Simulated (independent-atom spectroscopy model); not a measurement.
Model calculation of the angle-resolved photoelectron peak ratio of a uniform film on a substrate, with effective attenuation lengths from TPP-2M inelastic mean free paths (nominal band gaps) corrected for elastic scattering by the single-scattering albedo, Dirac-Hartree-Slater cross sections, magic-angle geometry in the dipole approximation. Angles are from the surface normal. Film LiF (2.35 g/cm³) on Si (2.33 g/cm³), photon energy 1486.7 eV, peaks F 1s (film) and Si 2s (substrate).

Attenuation lengths: 3.07 nm for the film peak in the film, 4.75 nm for the substrate peak in the film and 2.75 nm in the substrate.

Question: The model is R = R∞·[1 − exp(−d/(L_f cos θ))]/exp(−d/(L_s cos θ)), with L_f and L_s the lengths of the film and substrate peaks in the film, and R∞ = 5.652 the ratio of the two bulk signals. How thick is the film?

```csv
emission angle (°),film/substrate ratio
0,7.45
10,7.60
20,8.06
30,8.96
40,10.6
45,11.8
50,13.5
55,16.1
```

Answer: d = 3.3 nm. At normal emission 1 − exp(−d/L_f) = 0.658 and exp(−d/L_s) = 0.499, which gives R ≈ 7.45.
